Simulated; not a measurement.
Gaps differ from one level of theory to the next, and quantities that depend exponentially on the gap inherit the difference many times over.

GaN is included as a familiar case. T = 400 K, k_BT = 0.03447 eV. HSE06 is the comparison here, not the truth.

Where the numbers come from: the r²SCAN gap: r²SCAN, on the r²SCAN cell; the HSE06 gap: HSE06, on the r²SCAN cell. The D4 dispersion term is added in values of the rows InSe (P-6m2, hP8).

Runs started from generated or typed cells of the structure named: GaN. Not checked to be the ambient phase: CsH (rock salt); LiPS3 (C2/m, mS20). No claim is made that these are known or stable phases: InSe (P-6m2, hP8). Spin–orbit coupling is left out unless named; it moves the gap of CsH (rock salt), InSe (P-6m2, hP8), GaN by under 0.05 eV.

Model: opening = HSE06 − r²SCAN; ratio = HSE06/r²SCAN; n_i ∝ exp(−E_g/2k_BT), so decades = opening/(2k_BT ln 10); edge shift = 1239.8 nm × (1/first gap − 1/last gap).

| crystal | r²SCAN gap (eV) | HSE06 gap (eV) | opening (eV) | ratio | change in n_i (decades) | edge shift (nm) |
|---|---|---|---|---|---|---|
| CsH (rock salt) | 2.68 | 3.26 | 0.580 | 1.22 | 3.7 | 82.3 |
| InSe (P-6m2, hP8) | 0.85 | 1.17 | 0.208 | 1.38 | 1.3 | 399 |
| GaN (wurtzite), reference | 2.35 | 3.20 | 0.850 | 1.36 | 5.4 | 140 |
| LiPS3 (C2/m, mS20) | 2.12 | 2.87 | 0.750 | 1.35 | 4.7 | 153 |

Check the column «opening (eV)» against the rules: one row is wrong, and what depends on it inherits the slip. Find and correct it.

The row of InSe (P-6m2, hP8) shows 0.208. From its own inputs, gap opening: 1.17 − 0.85 = 0.320 eV. Carried on: change in n_i: 0.320/(2 × 0.03447 × 2.3026) = 2.0 decades. The other rows agree with the rules.

With the correction: By gap opening (highest first): GaN (0.850 ± 0.099) ≈ LiPS3 (C2/m, mS20) (0.750 ± 0.099), CsH (rock salt) (0.580 ± 0.099), InSe (P-6m2, hP8) (0.320 ± 0.099). The ± follows from allowances picked for this note (r²SCAN gap 0.07 eV, HSE06 gap 0.07 eV), carried to first order and added in quadrature; ≈ joins neighbours closer than their two ± added in quadrature.

All gaps of a row belong to one cell; the dearer levels use coarser meshes. Where several phases of a formula are at hand, those over 0.1 eV/atom above the lowest were not drawn (by r²SCAN where it compared them, else by the largest value; a layered or molecular lowest phase counts only with a dispersion term); other phases could lie lower still. Crystals of Pb, Bi, Tl or Hg, those whose gap spin–orbit coupling moves by over 0.3 eV, and those of Te, I or Sb with no such test at hand were not drawn. Rows are perfect crystals in the structures named, stable or not; films, defects and interfaces will differ. The rows are a sample and no shortlist: familiar crystals first, some related and some not, whatever their agreement with measurement; tables with many equal figures were not kept. Limits of the draw: first gap over 0.2 eV; no magnets, V to Ni, Ru, Rh, Os or Ir; no unfamiliar magnets, and cubic perovskites only if shown or known to be stable. As a rule kept out of such tables: 4f compounds, open-shell compounds run without a Hubbard term, cells found unstable in the tests at hand, cells close to a higher symmetry, and runs set to a pressure or over 12 % in volume from the crystal's fullest run.
